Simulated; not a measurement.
FeAgO$_{2}$ in space group P6_3/mmc (No. 194; Fe on 2a, Ag on 2c, O on 4f) at seven volumes, PBEsol in a plane-wave PAW code, shape and atoms relaxed at each. One row is withheld.

```
V (Å³/atom)  P (GPa)
-----------  -------
9.816          20.01
10.139         12.10
10.463          5.50
10.786          0.01
11.110             ?
11.434         -8.09
11.757        -10.54
```

Fit the shown pressures and predict the withheld one.

P = (3/2)B₀(x^(7/2) − x^(5/2))[1 + (3/4)(B′ − 4)(x − 1)] with x = (V₀/V)^(2/3). Least squares on the six rows gives V₀ = 10.790 Å³/atom, B₀ = 161 GPa, B′ = 5.90. At V = 11.110, x = 0.9807 and P = -4.32 GPa. The run itself gave -4.50 GPa.

The first step of the workflow began from a Materials Project structure, measured or hypothetical; the Crystallography Open Database files this formula in space group No. 194, but the cells were not matched. Its standing as an ambient phase is unchecked. The cell was relaxed with PBEsol under the symmetry of its start; whether a distortion lowers the energy is not shown. Magnetic state: low-spin Fe (about 1 μB on each), whereas Fe³⁺ in real AgFeO₂ is high spin and antiferromagnetic at low temperature, with a larger cell; the fitted V₀, B₀ and B′ belong to the low-spin state only. The order is ferromagnetic, chosen from 4 collinear starts compared on coarse meshes (ties went to the first, and starts can fall back to one state), not a proven ground state. No Hubbard U is applied.

Potentials: the later of the program's two PAW sets.
